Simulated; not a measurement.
A starting guess for ZnSiP$_{2}$:

```xyz
8
Lattice="-2.6066 2.6066 5.1368 2.6066 -2.6066 5.1368 2.6066 2.6066 -5.1368" Properties=species:S:1:pos:R:3 pbc="T T T"
Zn     0.0000     2.6066     2.5684
Zn     0.0000     0.0000     0.0000
Si     2.6066     0.0000     2.5684
Si     0.0000     0.0000     5.1368
P      1.3033     1.3419    -1.2842
P      1.3033     1.2647     3.8526
P      3.8714     1.3033     1.2842
P     -1.2647     1.3033     6.4211
```

Question: What pressure and largest force component does the unnamed program at the PBEsol level (PAW) find here?

Answer: 7.3 GPa and 0.38 eV/Å.

Question: Cell and atoms are relaxed under the start's symmetry. What changes?

Answer: The volume grows by 7.2 % and the energy changes by -30 meV/atom; space group I-42d. Structure at the end of this first relaxation, on a 7×7×7 k-mesh:
```xyz
8
Lattice="-2.6758 2.6758 5.2237 2.6758 -2.6758 5.2237 2.6758 2.6758 -5.2237" Properties=species:S:1:pos:R:3 pbc="T T T"
Zn     0.0000     2.6758     2.6119
Zn     0.0000     0.0000     0.0000
Si     2.6758     0.0000     2.6119
Si     0.0000     0.0000     5.2237
P      1.3379     1.4151    -1.3059
P      1.3379     1.2607     3.9178
P      3.9365     1.3379     1.3059
P     -1.2607     1.3379     6.5297
```

The cell was relaxed with PBEsol under the symmetry of its start.

Potentials: the later of the program's two PAW sets.
